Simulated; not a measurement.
In plane-wave PAW PBEsol, Y₃Si₅ in the hexagonal phase (P-62m; Y on 3f, Si on 2d, Si on 3g) relaxes to a = 6.499 Å, c = 4.154 Å. Its formation energy from the elements is -0.77 eV/atom, with no fitted shifts.

Electronic character: metallic (no gap). Gap from PBEsol with spin–orbit coupling: none (metallic).

An equation-of-state fit gives a bulk modulus of 86.7 GPa. The relaxed-ion elastic constants in GPa are C11 = 169, C12 = 19.4, C13 = 62.0, C33 = 179, C44 = 88.2. The elastic constants imply a Debye temperature near 499 K. The highest mode at Γ lies at 396 cm⁻¹.

The start of the workflow was typed in or built on a structure type; neither database checked (COD, Materials Project) lists it. Its standing as an ambient phase is unchecked. The cell was relaxed with PBEsol under the symmetry of its start; of distortions, only those at the zone centre were tested. No spin polarisation was allowed. As this level gives no gap, shear constants depend on the k-mesh and smearing (Fermi–Dirac, 0.1 eV here). As this level gives no gap, phonon frequencies hold no LO–TO term and depend on the k-mesh and smearing (Fermi–Dirac, 0.1 eV here). The references are the lowest solids computed at this level, not always the standard phases. Scalar-relativistic: spin–orbit coupling is off unless named, which matters more the heavier the elements.

Potentials: the earlier of the program's two PAW sets. The files were generated under PBE; for other functionals the program regenerates the frozen cores, and for LDA and PBEsol the local potential too.
